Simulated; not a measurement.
Computed with DFT PBE, scalar-relativistic, plane waves, PAW. Settings: cutoff 420 eV, Γ-centred meshes spaced at most about 0.3 Å⁻¹ (2π included), Gaussian smearing. No spin polarisation.

All energies are static (0 K, no zero-point motion). Both are relaxed sheets, periodic along a and b.

Two forms of MgBr2 were relaxed alike.

A.

```cif
data_structure
_symmetry_space_group_name_H-M 'P 1'
_symmetry_Int_Tables_number 1
_cell_length_a 5.1327
_cell_length_b 5.1327
_cell_length_c 23.8000
_cell_angle_alpha 90.000
_cell_angle_beta 90.000
_cell_angle_gamma 90.000
_cell_volume 627.00
loop_
_atom_site_label
_atom_site_type_symbol
_atom_site_fract_x
_atom_site_fract_y
_atom_site_fract_z
_atom_site_occupancy
Mg1 Mg 0.50000 0.50000 0.29412 1
Br1 Br 0.50000 0.00000 0.29412 1
Br2 Br 0.00000 0.50000 0.29412 1
```

B.

```cif
data_structure
_symmetry_space_group_name_H-M 'P 1'
_symmetry_Int_Tables_number 1
_cell_length_a 3.8808
_cell_length_b 3.8808
_cell_length_c 30.0600
_cell_angle_alpha 90.000
_cell_angle_beta 90.000
_cell_angle_gamma 120.000
_cell_volume 392.06
loop_
_atom_site_label
_atom_site_type_symbol
_atom_site_fract_x
_atom_site_fract_y
_atom_site_fract_z
_atom_site_occupancy
Mg1 Mg 0.00000 0.00000 0.29940 1
Br1 Br 0.33333 0.66667 0.34957 1
Br2 Br 0.66667 0.33333 0.24924 1
```

**Question.** Which is lower in energy, and by how much?

**Answer.** B is lower, by 0.39 eV/atom. A has layer group p4/mmm (No. 61), 8.8 Å²/atom and a gap of 1.79 eV on its mesh; B has layer group p-3m1 (No. 72), 4.3 Å²/atom and a gap of 4.77 eV. Counting Br atoms around Mg (those within 1.25 times the shortest such distance or 1.15 times the sum of covalent radii), A has Mg 4 and B has Mg 6. Shaken at random and relaxed again, B came back. Checks on B: phonons real on a 3×3×1 q mesh, imaginary between its points (to 10i cm⁻¹, which can come from the interpolation).

Kohn–Sham gaps at this level usually fall short of measured ones. Cells without such a test can be saddle points.
